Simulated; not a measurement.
Clean, relaxed (100) surface of Sn, space group I4/mmm (No. 139) (top face towards +c; atoms held fixed, by place in the list: 1, 2, 3, 4):

```
Sn
1.0
     6.96216    0.00000    0.00000
     0.00000    4.61865    0.00000
     0.00000    0.00000   23.96216
Sn
10
Direct
  0.25000 0.50000 0.35473
  0.75000 0.50000 0.35473
  0.50000 0.00000 0.42736
  0.00000 0.00000 0.42736
  0.75000 0.50000 0.49914
  0.25000 0.50000 0.49914
  0.00000 0.00000 0.57768
  0.50000 0.00000 0.57768
  0.25000 0.50000 0.63875
  0.75000 0.50000 0.63875
```

Method: DFT PBE, scalar-relativistic, plane waves, PAW. Plane waves to 420 eV, a k mesh through Γ of 4×6×1 on the computed 10-atom cell and Gaussian smearing (0.10 eV); no spin polarisation. The cell repeats along c with a dipole correction in the vacuum.

C (atom) is adsorbed on the top face, one adsorbate per 32.2 Å², and relaxed from 3 starting sites (fractions of a and b). The adsorption energy is E(slab + adsorbate) − E(slab) − E(free adsorbate, spin-polarised where open-shell). Heights count from the highest slab atom after relaxation. Δφ is the top face's. Δp counts per cell along +c. Bonded neighbours lie within 1.25 times the sum of covalent radii (1.35 for H) and, on that scale, within 12 % of the closest. With the adsorbate the cell is lengthened along c to keep the vacuum.

| start | ends at | E_ads (eV) | height (Å) | shortest contact | Δφ (eV) | Δp (e·Å) |
| --- | --- | --- | --- | --- | --- | --- |
| top (Sn) at (0.25, 0.50) | (0.25, 0.50), 1 bonded neighbour (Sn) | -1.85 | 2.06 | C–Sn 2.06 Å | +1.95 | -0.373 |
| bridge (Sn-Sn) at (0.75, 0.00) | (0.75, 0.00), 4 bonded neighbours (Sn), largest slab move 0.8 Å | -4.79 | -0.79 | C–Sn 2.19 Å | -0.03 | +0.004 |
| hollow (over Sn) at (0.00, 0.00) | (0.00, 0.00), 1 bonded neighbour (Sn), largest slab move 0.5 Å | -3.55 | 0.12 | C–Sn 2.19 Å | +0.21 | -0.043 |

Among the sites tried, the lowest end comes from the bridge (Sn-Sn) at (0.75, 0.00) start; other sites may lie lower.

Each end is the local minimum or symmetric point that its start leads to. The slab is only 7.0 Å thick, so the energies aren't converged with thickness.

For at least one of the starts the bottom face's work function also shifts by over 0.1 eV: the slab is too thin to screen the adsorbate, so the work functions aren't converged with thickness.

The adsorbed runs have no spin polarisation, so weakly bound open-shell ends lie too high.

The reference crystal is a form of Sn, which isn't its usual structure.

Cost: 4 runs of about 35 core-minutes in all, on Arm Neoverse V2 (shared hosts).